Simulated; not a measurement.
Relaxed RuSi (CsCl type):

```
RuSi
1.0
    5.78688     0.00000     0.00000
    0.00000     2.89344     0.00000
    0.00000     0.00000     2.89344
Si Ru
2 2
Direct
  0.25000   0.50000   0.50000
  0.75000   0.50000   0.50000
  0.00000   0.00000   0.00000
  0.50000   0.00000   0.00000
```

The atoms are displaced by Q × the pattern below (from a DFPT mode at X = (0.5, 0.0, 0.0), largest move 1; Q in Å), at fixed cell. It is one choice among 2 degenerate patterns. (q is in reciprocal vectors of the primitive cell; the cell shown is doubled to hold the pattern.)

```csv
atom,x,y,z
Ru3,0.000,0.000,1.000
Ru4,0.000,0.000,-1.000
```

Atoms not listed stay in place.

Method: LDA (plane waves to 420 eV, PAW, scalar-relativistic). k mesh 8×16×16 (Γ-centred), Fermi-Dirac smearing 0.05 eV. E stands for the smeared free energy. With partly filled bands, energies and forces of such displacements shift with the k mesh and the smearing. RuSi is run without spin polarisation. RuSi was relaxed with its symmetry unable to fall. This structure of RuSi comes from the Materials Project and wasn't matched to a measured cell, so whether it has been observed is unchecked; the measured ambient cells at hand have space group No. 198. The zero of ΔE is the undisplaced structure.

Successive frames, forces in eV/Å:

```json
[
 {"frame": "Q = 0.233 Å", "ΔE (meV/cell)": "348", "F on Si1": "(0.000, 0.000, 0.000)", "F on Si2": "(0.000, 0.000, 0.000)", "F on Ru3": "(0.000, 0.000, -1.580)", "F on Ru4": "(0.000, 0.000, 1.580)"},
 {"frame": "Q = 0.187 Å", "ΔE (meV/cell)": "217", "F on Si1": "(0.000, 0.000, 0.000)", "F on Si2": "(0.000, 0.000, 0.000)", "F on Ru3": "(0.000, 0.000, -1.232)", "F on Ru4": "(0.000, 0.000, 1.232)"},
 {"frame": "Q = 0.140 Å", "ΔE (meV/cell)": "118", "F on Si1": "(0.000, 0.000, 0.000)", "F on Si2": "(0.000, 0.000, 0.000)", "F on Ru3": "(0.000, 0.000, -0.898)", "F on Ru4": "(0.000, 0.000, 0.898)"},
 {"frame": "Q = 0.093 Å", "ΔE (meV/cell)": "50", "F on Si1": "(0.000, 0.000, 0.000)", "F on Si2": "(0.000, 0.000, 0.000)", "F on Ru3": "(0.000, 0.000, -0.561)", "F on Ru4": "(0.000, 0.000, 0.561)"}
]
```

Task: What are the energy and the forces in the next frame, Q = 0.047 Å?

Result: ΔE (meV/cell) = 12.

| atom | Fx | Fy | Fz |
|---|---|---|---|
| Si1 | 0.000 | 0.000 | 0.000 |
| Si2 | 0.000 | 0.000 | 0.000 |
| Ru3 | 0.000 | 0.000 | -0.259 |
| Ru4 | 0.000 | 0.000 | 0.259 |

(For displaced atoms, the force is minus the slope of the energy, and its curvature is a force constant, which sets phonon frequencies.)
